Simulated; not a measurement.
# Li2ZrN2 under compression: one row to predict

The cell was found from a proposed guess, not taken from experiment.

Method: DFT PBE, scalar-relativistic, plane waves, PAW. Settings of the last relaxation (5-atom cell): 420 eV, 12×12×6 k points, Gaussian smearing of 0.02 eV, no spin polarisation.

```
Li Zr N
1.0
     3.28662    0.00000    0.00000
    -1.64331    2.84630    0.00000
     0.00000    0.00000    5.46535
Li Zr N
2 1 2
Cartesian
  0.0000 1.8975 3.3755
  1.6433 0.9488 2.0898
  0.0000 0.0000 0.0000
  0.0000 1.8975 1.2174
  1.6433 0.9488 4.2479
```

The cell was set to several volumes, with shape and atoms relaxed at each where symmetry leaves them free. Pressure is positive in compression, and energies count from the lowest row.

```
row  V (Å³/atom)  P (GPa)  ΔE (meV/atom)  gap on mesh (eV)
  1        8.998    22.63           76.8              1.72
  2        9.305    15.44           40.5              1.72
  3        9.612        ?              ?                 ?
  4        9.919     4.24            4.0              1.72
  5       10.225    -0.01            0.0              1.72
  6       10.532    -3.38            3.3              1.71
  7       10.839    -5.91           12.3              1.70
  8       11.248    -7.56           29.9              1.69
```

Question: Find B = −V·ΔP/ΔV from rows 4 and 6 and from rows 1 and 2, and from the two its slope B′ and its value B0 at zero pressure.

Answer: Rows 4 and 6 give −(9.919 + 10.532)/2 × (-3.38 − (4.24))/(10.532 − 9.919) = 127.1 GPa at a mean pressure of 0.43 GPa. Rows 1 and 2 give −(8.998 + 9.305)/2 × (15.44 − (22.63))/(9.305 − 8.998) = 214.3 GPa at a mean pressure of 19.04 GPa. So B′ = (214.3 − 127.1)/(19.04 − (0.43)) = 4.69 and B0 = 127.1 − 4.69 × (0.43) = 125.1 GPa. A third-order Birch–Murnaghan fit to all the energies gives B0 = 120.3 GPa and B′ = 6.4.

Question: Estimate the pressure and energy of row 3.

Answer: From row 5, V0 = 10.225 × (1 + (-0.01)/125.1) = 10.224 Å³/atom. Murnaghan's form P = (B0/B′)·[(V0/V)^B′ − 1] gives (125.1/4.69) × [(10.224/9.612)^4.69 − 1] = 8.96 GPa; the computed pressure is 9.35 GPa, so the estimate is off by -0.39 GPa. The work of compression from row 4, with the mean of the two pressures, gives ΔE = 4.0 + (8.96 + 4.24)/2 × (9.919 − 9.612)/160.2 × 1000 = 16.6 meV/atom (1 eV/Å³ = 160.2 GPa); the computed value is 16.9 meV/atom.

Question: Fit the gap against pressure through the other rows and estimate it at the computed pressure of row 3.

Answer: Over the 7 rows the mean pressure is 3.6357 GPa and the mean gap is 1.711 eV. The sums of products of deviations are S_xx = 779.5 and S_xy = 0.5969, so the slope is 0.5969/779.5 = 0.0007657 (r = 0.72, rms misfit 0.01 eV). At 9.35 GPa the line gives 1.711 + (0.0007657) × (9.35 − 3.6357) = 1.72 eV. The computed value is 1.72 eV, so the line is off by 0.00 eV, no more than the largest miss among the fitted rows (0.01 eV). The rows follow a line poorly: the gap bends, or the lowest transition changes along the series.

Kohn–Sham gaps at this level usually fall short of measured ones. All volumes keep the k mesh of the relaxed cell. A later test with randomly moved atoms came back to the same energy, though modes that don't fit the test's cell weren't probed.

Wall times with 5 atoms in the input, where recorded: PBE cell relaxation (2 runs), 5.1 to 33 s each; PBE fixed-volume relaxation (7 runs), 24 to 43 s each. They ran on one thread of Intel Xeon Platinum 8375C (Ice Lake). Launch command: `dft run input.yaml --threads 1 --pin off --max-ram 2560MiB --backend cpu --events-out ev --progress --plain --runs-dir out`. Each time covers all that its run computed. The hosts were shared with other jobs. The program was a development build.
